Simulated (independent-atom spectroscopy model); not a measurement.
Calculated for a thin film: kinematic factor at the mean atomic weight, Rutherford cross section in the laboratory frame with L'Ecuyer screening, area = atoms × cross section. Energy loss, isotope splitting and nuclear resonances are left out, resolution is ideal, and atoms about as light as the ion give no peak. Conditions: 3 MeV ⁷Li ions, scattering angle 170°.

Question: Which composition gives this spectrum?

| energy (keV) | relative intensity |
| --- | --- |
| 1201 | 3.1 |
| 1932 | 12.7 |
| 2106 | 52.8 |
| 2618 | 100.0 |

In this model the signal per atom, relative to the largest, is 0.0315 for the peak at 1201, 0.127 for the peak at 1932, 0.176 for the peak at 2106, 1.00 for the peak at 2618.

A. TlCuPSe₃
B. Tl₂Cu₃PSe₂
C. Tl₂Cu₃PSe₃
D. Tl₂Cu₂PSe₅

Answer: A. Assignments: 1201 P, 1932 Cu, 2106 Se, 2618 Tl. Intensity over signal per atom gives P 3.1/0.0315 ≈ 100, Cu 12.7/0.127 ≈ 100, Se 52.8/0.176 ≈ 300, Tl 100.0/1.00 ≈ 100, in the ratio 1 : 1 : 3 : 1.
